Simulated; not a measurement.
All numbers below come from DFT, PBE, all-electron PAW with datasets made for the crystal, scalar-relativistic.

Fixed geometries (conventional cell, sites, source; prototypes and MP cells may be hypothetical) and settings:

SbAs: P6_3mc, a = 4.94 Å, b = 4.94 Å, c = 6.22 Å, α = 90.00°, β = 90.00°, γ = 120.00°; As 2b (0.333 0.667 0.971), Sb 2b (0.333 0.667 0.405); wurtzite type, relaxed by us; 9×9×5 k mesh, smearing 0.03 eV, no spin
SbP: P6_3mc, a = 4.78 Å, b = 4.78 Å, c = 5.87 Å, α = 90.00°, β = 90.00°, γ = 120.00°; Sb 2b (0.333 0.667 0.967), P 2b (0.333 0.667 0.409); wurtzite type, relaxed by us; 10×10×6 k mesh, smearing 0.05 eV, no spin
GaSb: P6_3mc, a = 4.38 Å, b = 4.38 Å, c = 7.22 Å, α = 90.00°, β = 90.00°, γ = 120.00°; Ga 2b (0.333 0.667 0.001), Sb 2b (0.333 0.667 0.375); wurtzite type, relaxed by us; 10×10×5 k mesh, smearing 0.05 eV, no spin
InSb: P6_3mc, a = 4.68 Å, b = 4.68 Å, c = 7.70 Å, α = 90.00°, β = 90.00°, γ = 120.00°; In 2b (0.333 0.667 0.001), Sb 2b (0.333 0.667 0.375); wurtzite type, relaxed by us; 8×8×5 k mesh, smearing 0.08 eV, no spin

The contact density is the mean electron density over the nuclear volume; datasets are made for each crystal, so small differences are uncertain.

Semilocal functionals give too small gaps and can close them; gaps under 0.4 eV may also close off the mesh.

Spin–orbit coupling is left out, though it moves levels of the heavy atoms by tenths of an eV or more.

(1) Order by the contact density at Sb, relative to SbAs (P6_3mc), lowest value first.
A. InSb (P6_3mc)
B. SbP (P6_3mc)
C. GaSb (P6_3mc)
D. SbAs (P6_3mc)

(2) Which would have the most positive 121Sb isomer shift?

Results:

(1) C (-74 e/Å³), A (-69 e/Å³), D (0 e/Å³), B (+6 e/Å³).

(2) GaSb (P6_3mc): for 121Sb the shift falls with the contact density, since the nucleus is smaller in its excited state.

Cost: 4 timed runs behind this (inputs of 4 atoms) took 32 to 78 s of wall time each, on one thread of Arm Neoverse V1 (where recorded). Launch command of the longest: `dft run input.yaml --threads 1 --pin off --max-ram 3072MiB --backend cpu --events-out ev --progress --plain --runs-dir out`. Some hosts were shared, and the program was a development build.
